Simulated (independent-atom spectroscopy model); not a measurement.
# X-ray reflectivity of InP / Si

Calculated: specular X-ray reflectivity by Parratt recursion with Névot-Croce roughness and Henke factors; no beam divergence or background; θ is the grazing angle of incidence, not 2θ. Photon energy 8047.8 eV; layers from the top.

```csv
layer,density (g/cm³),thickness (nm),roughness of its top (nm)
InP,4.76,3.01,0.43
Si,2.33,substrate,0.19
```

(θ (°), log₁₀ R): (0.100, -0.03), (0.150, -0.04), (0.200, -0.08), (0.250, -0.70), (0.300, -1.08), (0.350, -1.33), (0.400, -1.52), (0.450, -1.69), (0.500, -1.84), (0.550, -1.97), (0.600, -2.10), (0.650, -2.23), (0.700, -2.36), (0.750, -2.48), (0.800, -2.60), (0.850, -2.73), (0.900, -2.86), (0.950, -3.00), (1.000, -3.14), (1.050, -3.28), (1.100, -3.44), (1.150, -3.61), (1.200, -3.79), (1.250, -3.98), (1.300, -4.19), (1.350, -4.43), (1.400, -4.69), (1.450, -4.96), (1.500, -5.18), (1.550, -5.25), (1.600, -5.18), (1.650, -5.07), (1.700, -4.96), (1.750, -4.87), (1.800, -4.81), (1.850, -4.77), (1.900, -4.75), (1.950, -4.74), (2.000, -4.75), (2.050, -4.77)

The reflectivity stays below one half from 0.25° on. Away from its ends the grid shows 1 minimum deeper than 0.02 in log₁₀ R, and log₁₀ R is -4.8 at 2.05°.
